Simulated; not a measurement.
## RaS (rocksalt structure)

Computed with an electronic-structure code (plane waves, PAW, 600 eV cutoff): r²SCAN, scalar-relativistic, no spin polarisation, 6×6×6 k-mesh, Gaussian smearing of 0.05 eV; PAW files: the program's generated set soft_2.

```xyz
2
Lattice="0.0000 3.3112 3.3112 3.3112 0.0000 3.3112 3.3112 3.3112 0.0000" Properties=species:S:1:pos:R:3 pbc="T T T"
Ra    3.3112    3.3112    3.3112
S     0.0000    0.0000    0.0000
```

This is a trial structure made by placing the elements on a prototype's sites, so it needn't be the stable form.

The cell has space group Fm-3m (read at 0.01 Å). In it the stress is 0.00, 0.00, 0.00, 0.00, 0.00, 0.00 GPa and the largest force component 0.000 eV/Å. Each change below starts from this cell, without further relaxation. Stress is in GPa, positive in compression, in the order xx, yy, zz, yz, xz, xy; energies are counted from the cell above.

**Question.** What happens when atom 2 (S) is moved by 0.12 Å along y?

**Answer.** The energy changes by 13.6 meV per cell, and the force on it along the shift is -0.232 eV/Å (−F/u = 1.94 eV/Å²). Stress: -0.06, 0.48, -0.06, 0.00, 0.00, 0.00.
| atom | Fx (eV/Å) | Fy | Fz |
| --- | --- | --- | --- |
| Ra1 | 0.000 | 0.232 | 0.000 |
| S2 | 0.000 | -0.232 | 0.000 |
In a harmonic crystal the energy would rise by −½F·u = ½ × 1.94 × 0.12² eV = 13.9 meV, which matches.

**Question.** What stress follows from an engineering strain of -1 % in xy, atoms carried along?

**Answer.** 0.00, 0.00, 0.00, 0.00, 0.00, 0.16 GPa; the energy changes by 0.4 meV per cell. The gap on the mesh goes from 2.78 eV to 2.77 eV.
The change of the stress over the strain gives a clamped-atom stiffness of about 16.3 GPa for this component.

**Question.** All atoms and the cell are disturbed at random:
```xyz
2
Lattice="0.0306 3.3312 3.3147 3.3443 -0.0101 3.3553 3.2939 3.3215 0.0403" Properties=species:S:1:pos:R:3 pbc="T T T"
Ra    3.3154    3.2411    3.4835
S     0.0190    0.0803   -0.1283
```
Give the energy change, the stress and the forces.

**Answer.** 91.3 meV per cell; stress -0.22, 0.04, 1.90, 0.29, -0.29, 0.05 GPa. The gap on the mesh goes from 2.78 eV to 2.89 eV.
```tsv
atom	Fx (eV/Å)	Fy	Fz
Ra1	0.057	0.264	-0.562
S2	-0.057	-0.264	0.562
```

Semilocal functionals underestimate band gaps, commonly by a third or more. No spin–orbit coupling, a notable omission for heavy elements.

Cost: 4 timed runs behind this (r2SCAN single point; inputs of 2 atoms) needed 3.8 to 20 s of wall time each, on 2 threads of AMD EPYC 7R43 (Zen 3). Launch command: `dft run input.yaml --threads 2 --pin off --max-ram 3072MiB --backend cpu --events-out ev --progress --plain --runs-dir out`. The hosts were shared, and the program was a development build.
